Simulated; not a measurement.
A run. Input:

Input:
```yaml
crystal:
  lattice:
    - [2.8621620643, 0.0, 0.0]
    - [0.0, 2.8621620643, 0.0]
    - [0.0, 0.0, 2.8621620643]
  atoms:
    - { symbol: Ni, position: [0.0, 0.0, 0.0] }
    - { symbol: Al, position: [0.5, 0.5, 0.5] }
kpoints:
  mp_grid: { grid: [30, 30, 30] }
hamiltonian:
  xc: pbesol
  pseudopotentials: { paw: { folder: ./paw }, kind: paw }
scf:
  occupations: { method: fermi_dirac, width: 0.1 }
elastic: { mode: relaxed_ion, stencil: two_point, amplitude: 0.005, f_tol: 0.0005 }
```

Output (shortened):

```
Pseudopotential: Ni, paw, valence charge 18
Pseudopotential: Al, paw, valence charge 3
Functional definition: PBEsol
Crystal: 2 atoms, lattice volume = 23.447 Å³
Basis set: ecut = 420 eV, 461 PW (Γ), exchange–correlation on 40×40×40 points (8 copies of the dense FFT grid, shifted against one another)
Bands: 15, of which v1, the nominal top of the filled ones, is band 11 counted from 1 (10 counted from 0)
Symmetry: 48 space group operations
Space group: Pm-3m (ITA 221), of the structure as read, at distance tolerance 2.9e-5 Å
k-points: 816 of 27000
SCF iter   1: F=—  HF=-6331.242986 eV  |F-HF|=—  |Δ(HF+E_count)|=         —  Δρ=7.65e-2  dr2=1.40e0  ethr=3.10e-3  ⟨swp⟩=4.0  Hψ=54292  notcnv=0
preconditioner: auto → none
SCF iter   2: F=—  HF=-6331.093016 eV  |F-HF|=—  |Δ(HF+E_count)|=   1.50e-1  Δρ=5.70e-2  dr2=8.36e-1  ethr=3.10e-3  ⟨swp⟩=2.0  Hψ=22138  notcnv=0  defer=52
SCF iter   3: F=—  HF=-6330.904744 eV  |F-HF|=—  |Δ(HF+E_count)|=   1.88e-1  Δρ=2.16e-2  dr2=9.83e-2  ethr=3.10e-3  ⟨swp⟩=2.0  Hψ=15666  notcnv=0  defer=52
SCF iter   4: F=—  HF=-6330.887710 eV  |F-HF|=—  |Δ(HF+E_count)|=   1.70e-2  Δρ=5.31e-3  dr2=3.78e-3  ethr=4.68e-4  ⟨swp⟩=2.1  Hψ=21984  notcnv=0  defer=49
SCF iter   5: F=—  HF=-6330.887497 eV  |F-HF|=—  |Δ(HF+E_count)|=   2.14e-4  Δρ=4.87e-4  dr2=2.52e-5  ethr=1.80e-5  ⟨swp⟩=2.4  Hψ=16962  notcnv=0  defer=49
SCF iter   6: F=—  HF=-6330.887479 eV  |F-HF|=—  |Δ(HF+E_count)|=   1.75e-5  Δρ=1.02e-4  dr2=1.18e-6  ethr=1.20e-7  ⟨swp⟩=2.0  Hψ=20805  notcnv=0  defer=49
SCF iter   7: F=—  HF=-6330.887486 eV  |F-HF|=—  |Δ(HF+E_count)|=   6.99e-6  Δρ=1.07e-5  dr2=1.62e-8  ethr=5.60e-9  ⟨swp⟩=2.3  Hψ=17692  notcnv=0  defer=49
SCF iter   8: F=—  HF=-6330.887486 eV  |F-HF|=—  |Δ(HF+E_count)|=   3.15e-9  Δρ=6.21e-7  dr2=5.82e-11  ethr=7.73e-11  ⟨swp⟩=2.3  Hψ=18290  notcnv=0  defer=49
SCF iter   9: F=-6330.887486 eV  HF=-6330.887486 eV  |F-HF|=9.09e-13  |Δ(HF+E_count)|=  1.64e-11  Δρ=2.01e-8  dr2=6.80e-14  ethr=1.00e-12  ⟨swp⟩=4.0  Hψ=53099  notcnv=0
SCF 1 converged in 9 iterations: F = -6330.887486 eV  dr2 = 6.80e-14
Crystal: 2 atoms, lattice volume = 23.330 Å³
Symmetry: 16 space group operations
k-points: 2176 of 27000
iter 1 solved again at ethr=7.17e-7 eV; its pass at ethr=3.10e-3 eV (dr2=1.51e-4 eV) is discarded
SCF iter   1: F=—  HF=-6330.887070 eV  |F-HF|=—  |Δ(HF+E_count)|=         —  Δρ=1.01e-3  dr2=1.41e-4  ethr=7.17e-7  ⟨swp⟩=2.0  Hψ=189388  notcnv=0
preconditioner: auto → none
SCF iter   2: F=—  HF=-6330.887056 eV  |F-HF|=—  |Δ(HF+E_count)|=   1.35e-5  Δρ=2.14e-4  dr2=5.27e-6  ethr=6.73e-7  ⟨swp⟩=1.1  Hψ=33583  notcnv=0
SCF iter   3: F=—  HF=-6330.887048 eV  |F-HF|=—  |Δ(HF+E_count)|=   7.87e-6  Δρ=6.17e-5  dr2=4.22e-7  ethr=2.51e-8  ⟨swp⟩=2.1  Hψ=45242  notcnv=0
SCF iter   4: F=—  HF=-6330.887057 eV  |F-HF|=—  |Δ(HF+E_count)|=   8.28e-6  Δρ=1.42e-5  dr2=2.25e-8  ethr=2.01e-9  ⟨swp⟩=2.6  Hψ=52679  notcnv=0
SCF iter   5: F=—  HF=-6330.887057 eV  |F-HF|=—  |Δ(HF+E_count)|=  2.79e-10  Δρ=8.53e-7  dr2=7.14e-11  ethr=1.07e-10  ⟨swp⟩=1.1  Hψ=33307  notcnv=0
SCF iter   6: F=—  HF=-6330.887057 eV  |F-HF|=—  |Δ(HF+E_count)|=  2.73e-12  Δρ=1.21e-7  dr2=1.52e-12  ethr=3.40e-13 (applied; sched 1.00e-12)  ⟨swp⟩=2.5  Hψ=53474  notcnv=0  defer=14
SCF iter   7: F=-6330.887057 eV  HF=-6330.887057 eV  |F-HF|=9.09e-13  |Δ(HF+E_count)|=    0.00e0  Δρ=2.18e-8  dr2=6.24e-14  ethr=1.00e-12  ⟨swp⟩=4.0  Hψ=110850  notcnv=0
SCF 2 converged in 7 iterations: F = -6330.887057 eV  dr2 = 6.24e-14
Crystal: 2 atoms, lattice volume = 23.564 Å³
iter 1 solved again at ethr=1.71e-9 eV; its pass at ethr=3.10e-3 eV (dr2=3.59e-7 eV) is discarded
SCF iter   1: F=—  HF=-6330.887098 eV  |F-HF|=—  |Δ(HF+E_count)|=         —  Δρ=2.14e-4  dr2=3.61e-7  ethr=1.71e-9  ⟨swp⟩=2.1  Hψ=180497  notcnv=0  defer=1
preconditioner: auto → none
SCF iter   2: F=—  HF=-6330.887097 eV  |F-HF|=—  |Δ(HF+E_count)|=   1.72e-7  Δρ=1.06e-4  dr2=6.59e-8  ethr=1.71e-9  ⟨swp⟩=1.2  Hψ=33874  notcnv=0  defer=1
SCF iter   3: F=—  HF=-6330.887097 eV  |F-HF|=—  |Δ(HF+E_count)|=   8.42e-7  Δρ=9.05e-6  dr2=1.93e-9  ethr=3.14e-10  ⟨swp⟩=1.0  Hψ=32568  notcnv=0  defer=1
SCF iter   4: F=—  HF=-6330.887097 eV  |F-HF|=—  |Δ(HF+E_count)|=   5.40e-9  Δρ=8.18e-7  dr2=5.66e-11  ethr=9.20e-12  ⟨swp⟩=2.3  Hψ=47297  notcnv=0  defer=1
SCF iter   5: F=—  HF=-6330.887097 eV  |F-HF|=—  |Δ(HF+E_count)|=  2.82e-11  Δρ=1.01e-7  dr2=1.04e-12  ethr=2.70e-13 (applied; sched 1.00e-12)  ⟨swp⟩=1.3  Hψ=38265  notcnv=0  defer=11
SCF iter   6: F=-6330.887097 eV  HF=-6330.887097 eV  |F-HF|=1.82e-12  |Δ(HF+E_count)|=  9.09e-13  Δρ=8.47e-9  dr2=9.18e-15  ethr=1.00e-12  ⟨swp⟩=4.0  Hψ=107987  notcnv=0
SCF 3 converged in 6 iterations: F = -6330.887097 eV  dr2 = 9.18e-15
Crystal: 2 atoms, lattice volume = 23.447 Å³
Symmetry: 8 space group operations
k-points: 3856 of 27000
iter 1 solved again at ethr=5.72e-8 eV; its pass at ethr=3.10e-3 eV (dr2=1.20e-5 eV) is discarded
SCF iter   1: F=—  HF=-6330.887248 eV  |F-HF|=—  |Δ(HF+E_count)|=         —  Δρ=3.20e-4  dr2=1.83e-5  ethr=5.72e-8  ⟨swp⟩=2.8  Hψ=329955  notcnv=0  defer=1
preconditioner: auto → none
SCF iter   2: F=—  HF=-6330.887253 eV  |F-HF|=—  |Δ(HF+E_count)|=   5.79e-6  Δρ=1.30e-4  dr2=2.94e-6  ethr=5.72e-8  ⟨swp⟩=1.0  Hψ=57894  notcnv=0  defer=1
SCF iter   3: F=—  HF=-6330.887243 eV  |F-HF|=—  |Δ(HF+E_count)|=   1.04e-5  Δρ=4.80e-6  dr2=1.27e-9  ethr=1.40e-8  ⟨swp⟩=1.6  Hψ=69753  notcnv=0  defer=1
SCF iter   4: F=—  HF=-6330.887252 eV  |F-HF|=—  |Δ(HF+E_count)|=   9.02e-6  Δρ=7.12e-7  dr2=4.04e-11  ethr=6.04e-12  ⟨swp⟩=2.2  Hψ=97693  notcnv=0  defer=1
SCF iter   5: F=—  HF=-6330.887252 eV  |F-HF|=—  |Δ(HF+E_count)|=  1.73e-11  Δρ=3.47e-7  dr2=1.34e-11  ethr=1.92e-13 (applied; sched 1.00e-12)  ⟨swp⟩=2.2  Hψ=98644  notcnv=0  defer=56
SCF iter   6: F=-6330.887252 eV  HF=-6330.887252 eV  |F-HF|=0.00e0  |Δ(HF+E_count)|=  3.64e-12  Δρ=3.29e-8  dr2=7.48e-14  ethr=1.00e-12  ⟨swp⟩=3.2  Hψ=223029  notcnv=0
SCF 4 converged in 6 iterations: F = -6330.887252 eV  dr2 = 7.48e-14
Crystal: 2 atoms, lattice volume = 23.447 Å³
iter 1 solved again at ethr=1.98e-11 eV; its pass at ethr=3.10e-3 eV (dr2=4.16e-9 eV) is discarded
SCF iter   1: F=—  HF=-6330.887251 eV  |F-HF|=—  |Δ(HF+E_count)|=         —  Δρ=5.07e-6  dr2=4.10e-9  ethr=1.98e-11  ⟨swp⟩=2.7  Hψ=337156  notcnv=0  defer=2
preconditioner: auto → none
SCF iter   2: F=—  HF=-6330.887252 eV  |F-HF|=—  |Δ(HF+E_count)|=   1.24e-6  Δρ=2.22e-6  dr2=7.16e-10  ethr=1.95e-11  ⟨swp⟩=2.2  Hψ=92486  notcnv=0  defer=2
SCF iter   3: F=—  HF=-6330.887252 eV  |F-HF|=—  |Δ(HF+E_count)|=  5.09e-11  Δρ=3.21e-7  dr2=1.24e-11  ethr=3.41e-12  ⟨swp⟩=2.2  Hψ=82726  notcnv=0  defer=2
SCF iter   4: F=—  HF=-6330.887252 eV  |F-HF|=—  |Δ(HF+E_count)|=  3.64e-12  Δρ=1.20e-7  dr2=1.98e-12  ethr=5.91e-14 (applied; sched 1.00e-12)  ⟨swp⟩=1.0  Hψ=57759  notcnv=0  defer=131
SCF iter   5: F=-6330.887252 eV  HF=-6330.887252 eV  |F-HF|=2.73e-12  |Δ(HF+E_count)|=  1.82e-12  Δρ=2.81e-8  dr2=8.30e-14  ethr=1.00e-12  ⟨swp⟩=3.0  Hψ=212116  notcnv=0
SCF 5 converged in 5 iterations: F = -6330.887252 eV  dr2 = 8.30e-14
SCF converged after 9 iterations
Free energy (F): -6330.887486 eV
Harris-Foulkes:  -6330.887486 eV  (|F-HF|=9.09e-13)
Internal energy: -6330.860099 eV  (E = F + TS)
E sigma→0 (E₀):  -6330.873793 eV
Entropy (-TS):   -0.027387 eV (-13.693 meV/atom)
Fermi energy:    14.085762 eV
--- Per-component energies (eV) ---
  E_band       = -334.004822
  E_kinetic    = 369.109184
  E_local      = -3719.145672  (includes V_loc(G=0)·N_el)
  E_nonlocal   = -105.515215
  E_hartree    = 1951.558490
  E_xc         = -151.748117
  E_vxc        = -177.569419  (∫ρ·V_xc dr)
  E_paw        = -2080.756453  (= ΣΔE_a)
  E_vpaw       = -604.001412  (= ΣTr[D̂ρ^β])
  E_aug_tail   = 0.000754  (compensation charges beyond the density's cutoff)
  E_ewald      = -2594.579499
  E_core_change = 0.216428  (= ΣΔE_core)
  E_smearing   = -0.027387  (= −TS)
  E_closure    = 0.000000  (closes the sum)
  Σ components = -6330.887486   (vs F -6330.887486, Δ=0.00e0)
  [band-id]    e_kinetic+e_local+e_nonlocal+2·e_hartree+e_vxc+e_vpaw+e_augmentation_tail = -334.004799   (vs E_band -334.004822, Δ=2.22e-5)
--- Forces (eV/Å), atoms counted from 1 ---
  atom   1  Ni     0.00000000     0.00000000     0.00000000
  atom   2  Al     0.00000000     0.00000000     0.00000000
  max |Σ_I F_I| component: 0.0 eV/Å
--- Stress (GPa, compression-positive) ---
        0.021438       0.000000       0.000000
        0.000000       0.021438       0.000000
        0.000000       0.000000       0.021438
  P = ⅓ Tr σ = 0.0214 GPa (0.214 kbar)
--- Band table (eV; the first three rows and the last of 816) ---
  k-point 0: bands = ["-88.9709", "-49.5207", "-49.5207", "-49.5207", "2.7804", "10.7339", "10.7339", "12.5002", "12.5002", "12.5002", "19.6287", "19.6287", "19.6287", "22.2552", "22.2552"]
  k-point 1: bands = ["-88.9709", "-49.5209", "-49.5206", "-49.5206", "2.8012", "10.7328", "10.7390", "12.4907", "12.4907", "12.5012", "19.3595", "19.6564", "19.6564", "22.2560", "22.5052"]
  k-point 2: bands = ["-88.9709", "-49.5218", "-49.5206", "-49.5206", "2.8635", "10.7283", "10.7539", "12.4631", "12.4631", "12.5042", "18.7459", "19.7385", "19.7385", "22.2584", "23.0573"]
  k-point 815: bands = ["-88.9661", "-49.5413", "-49.5413", "-49.5413", "9.8709", "9.8709", "9.8709", "13.0767", "13.0767", "16.0022", "16.0022", "16.0022", "17.9680", "18.6449", "18.6449"]
--- Elastic constants: 2 strain directions × 2 members + reference (group order 48) ---
  dense FFT box of the reference and of every strained cell: 20×20×20
  strains applied: 11, 23; error gains: componentwise 1.00 (the most a stress slope's error grows in a printed constant), spectral 1.73 (1 for all six strains …
  C = ∂σ_k/∂η_j (tension-positive GPa; Voigt order 11 22 33 23 13 12):
       223.986    147.209    147.209      0.000      0.000      0.000
       147.209    223.986    147.209      0.000      0.000      0.000
       147.209    147.209    223.986      0.000      0.000      0.000
         0.000      0.000      0.000    127.941      0.000      0.000
         0.000      0.000      0.000      0.000    127.941      0.000
         0.000      0.000      0.000      0.000      0.000    127.941
  reference stress σ⁰ (GPa):     -0.021     -0.021     -0.021      0.000      0.000      0.000
  C* (energy form; C + prestress term) asymmetry max|C*_kj − C*_jk| = 5.684e-14 GPa — a small one proves nothing (zero by symmetry where the batch's group is …
  moduli (Voigt/Reuss/Hill, GPa): K = 172.80/172.80/172.80   G = 92.12/66.18/79.15   E = 206.00   ν = 0.301
  mechanically stable: yes (min eigenvalue of sym C = 76.78 GPa)
  where every solve meets its electron count the energy-path curvature estimates C_jj along a normal strain and C_jj − ¼(σ⁰_aa + σ⁰_bb) along a shear (ab), of …
  strain η (Voigt 11):  stress-route row diagonal C_11 = 223.99 GPa, energy-path curvature d²(F+E_count+ΔE)/dδ²/Ω₀ = 223.89 GPa
         δ    σ_11 (GPa)             F (eV)   n_scf  n_hpsi   n_pw
    -5.000e-3      -1.1638       -6330.8870566       7  553185    470   relax 0 steps, max|allowed force component| 0.0 eV/Å
     5.000e-3       1.0760       -6330.8870965       6  475110    480   relax 0 steps, max|allowed force component| 0.0 eV/Å
  strain η (Voigt 23):  stress-route row diagonal C_44 = 127.94 GPa, energy-path curvature d²(F+E_count+ΔE)/dδ²/Ω₀ = 127.95 GPa
         δ    σ_23 (GPa)             F (eV)   n_scf  n_hpsi   n_pw
    -5.000e-3      -0.6397       -6330.8872520       6  938352    480   relax 0 steps, max|allowed force component| 0.0 eV/Å
     5.000e-3       0.6397       -6330.8872520       5  843661    480   relax 0 steps, max|allowed force component| 0.0 eV/Å
```

Cost: roughly 4 core-minutes on shared cores.

The PBEsol relaxation kept the symmetry of its start; of distortions, only those at the zone centre were tested. The run is not spin-polarised. As this level gives no gap, shear constants depend on the k-mesh and smearing (Fermi–Dirac, 0.1 eV here).

Potentials: the earlier of the program's two PAW sets. The files were generated under PBE; for other functionals the program regenerates the frozen cores, and for LDA and PBEsol the local potential too.

The program is a plane-wave DFT code.
